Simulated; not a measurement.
## AgBiTeSe: what changed settings do

The reference input for the program (plane-wave DFT with PAW):

```yaml
crystal:
  lattice:
    - [4.202193, 0.0, 0.0]
    - [0.0, 4.202193, 0.0]
    - [0.0, 0.0, 6.29225]
  atoms:
    - { symbol: Ag, position: [0.0, 0.0, 0.0] }
    - { symbol: Bi, position: [0.5, 0.5, 0.5] }
    - { symbol: Te, position: [0.5, 0.5, 0.0] }
    - { symbol: Se, position: [0.0, 0.0, 0.5] }
basis:
  ecutwfc: 420
kpoints:
  mp_grid: { grid: [4, 4, 2] }
hamiltonian:
  xc: pbe
scf:
  occupations: { method: gaussian, width: 0.1 }
output:
  forces: true
  stress: true
  eigenvalues: true
```

Command:

```bash
dft run input.yaml --threads 1 --pin off --max-ram 1331MiB --backend cpu --events-out ev --progress --plain --runs-dir out
```

The run converges in 8 SCF iterations on 12 irreducible k-points: pressure 0.49 GPa, no gap.

Settings here are deliberately varied, not converged. Each trial's input is given as a difference from the reference's; energies are extrapolated to zero smearing where there is one, and pressure is positive in compression. Charged cells sit in a uniform background, and their pressures hang on that convention.

**Question.** Trial 1:

```diff
 hamiltonian:
-  xc: pbe
+  xc: lda
 scf:
+  max_iter: 300
```

How does this run end?

**Answer.** The run converges in 8 SCF iterations on 12 irreducible k-points: pressure -4.38 GPa, no gap.

**Question.** Trial 2:

```diff
 crystal:
   atoms:
-    - { symbol: Ag, position: [0.0, 0.0, 0.0] }
+    - { symbol: Ag, position: [0.0, 0.0, 0.0], spin: 3.0 }
 kpoints:
-  mp_grid: { grid: [4, 4, 2] }
+  mp_grid: { kspacing: 0.54 }
 scf:
+  lower_state_search: "off"
 output:
+  populations: true
+magnetization:
+  spin_polarized: true
```

What happens?

**Answer.** The run converges in 22 SCF iterations on 6 irreducible k-points: energy 30.8 meV per atom above the reference, pressure 0.66 GPa, no gap, cell moment 0.43 μB.

**Question.** Trial 3:

```diff
 basis:
-  ecutwfc: 420
+  ecutwfc: 40
 scf:
-  occupations: { method: gaussian, width: 0.1 }
+  occupations: { method: fermi_dirac, width: 0.035 }
+  max_iter: 62
```

What does the program give?

**Answer.** It warns that the cutoff lies under the recommended one, 420 eV for these potentials. The SCF settles after 12 iterations, but the program refuses the result:

```text
Error: refused after 12 iterations: one_centre_occupation = 2.23e0 (threshold 2.00e0); read on the Te atom at site 2 (counted from 0), in its partial waves of l = 0. The loop had accepted its state. The figure is how many electrons the atom's PAW partial-wave expansion lays in one spin orbital inside its sphere …
```

Next try, with these keys changed back:

```diff
 basis:
-  ecutwfc: 40
+  ecutwfc: 420
```

The run converges in 8 SCF iterations on 12 irreducible k-points: energy 0.03 meV per atom above the reference, pressure 0.48 GPa, no gap.

**Question.** Trial 4:

```diff
+total_charge: -0.1
 basis:
-  ecutwfc: 420
+  ecutwfc: 290
 kpoints:
-  mp_grid: { grid: [4, 4, 2] }
+  mp_grid: { grid: [2, 2, 1] }
 scf:
+  max_iter: 80
+  convergence: { dr2_threshold: "1e-9 eV" }
```

What does the program give?

**Answer.** The run converges in 11 SCF iterations on 3 irreducible k-points: pressure -2.09 GPa (with the neutralising background of the charged cell), no gap. It warns that the cutoff lies under the recommended one, 420 eV for these potentials; that the SCF threshold is loose for the stress.

**Question.** Trial 5 (volume scaled):

```diff
 crystal:
   lattice:
-    - [4.202193, 0.0, 0.0]
-    - [0.0, 4.202193, 0.0]
-    - [0.0, 0.0, 6.29225]
+    - [4.7232265433, 0.0, 0.0]
+    - [0.0, 4.7232265433, 0.0]
+    - [0.0, 0.0, 7.0724315179]
 kpoints:
-  mp_grid: { grid: [4, 4, 2] }
+  mp_grid: { kspacing: 0.61 }
 hamiltonian:
-  xc: pbe
+  xc: pw92
+  dispersion: d3bj
 scf:
+  self_checks: high
```

What does the program give?

**Answer.** The run converges in 9 SCF iterations on 6 irreducible k-points: pressure -11.49 GPa, no gap. It warns that the dispersion damping is borrowed from another functional.

**Question.** Trial 6:

```diff
 scf:
-  occupations: { method: gaussian, width: 0.1 }
+  occupations: { method: tetrahedron }
+  max_iter: 300
```

What does the program give?

**Answer.** The run converges in 9 SCF iterations on 12 irreducible k-points: energy 17.1 meV per atom below the reference, pressure 0.17 GPa, no gap. It warns that the printed bands weren't solved further after the SCF; that forces and stress under tetrahedra may miss the energy's slope.

**Question.** Trial 7:

```diff
 crystal:
   atoms:
-    - { symbol: Ag, position: [0.0, 0.0, 0.0] }
+    - { symbol: Ag, position: [0.0, 0.0, 0.0], spin: 0.1 }
 basis:
-  ecutwfc: 420
+  ecutwfc: 40
 scf:
-  occupations: { method: gaussian, width: 0.1 }
+  occupations: { method: cold, width: 0.19 }
+  lower_state_search: "off"
+  n_extra_bands: 8
+  convergence: { dr2_threshold: "1e-5 eV" }
+  max_iter: 94
 output:
+  populations: true
+magnetization:
+  spin_polarized: true
```

What does the program give?

**Answer.** It warns that the cutoff lies under the recommended one, 420 eV for these potentials; that the SCF threshold is loose for the forces; that the SCF threshold is loose for the stress. The SCF settles after 14 iterations, but the program refuses the result:

```text
Error: refused after 14 iterations: one_centre_occupation = 2.23e0 (threshold 2.00e0); read on the Te atom at site 2 (counted from 0), in its partial waves of l = 0. The loop had accepted its state. The figure is how many electrons the atom's PAW partial-wave expansion lays in one spin orbital inside its sphere …
```

**Question.** Trial 8 (one atom moved):

```diff
 crystal:
   atoms:
-    - { symbol: Te, position: [0.5, 0.5, 0.0] }
+    - { symbol: Te, position: [0.5, 0.5, 0.0079462831] }
 kpoints:
-  mp_grid: { grid: [4, 4, 2] }
+  mp_grid: { grid: [2, 2, 1] }
```

What does the program give?

**Answer.** The run converges in 9 SCF iterations on 3 irreducible k-points: energy 223 meV per atom below the reference, pressure -2.16 GPa, largest force 0.149 eV/Å.

Timing: 10 timed runs behind this (inputs of 4 atoms; 2 unconverged or failed) lasted 6.2 to 29 s of wall time each (median 12 s), on one thread (processor not recorded). Of these: LDA single point, 12 s; PBE single point (6 runs), 7.8 to 29 s each; LDA+D3(BJ) single point, 14 s. The times give a sense of scale, and aren't a controlled comparison. The program was a development build.
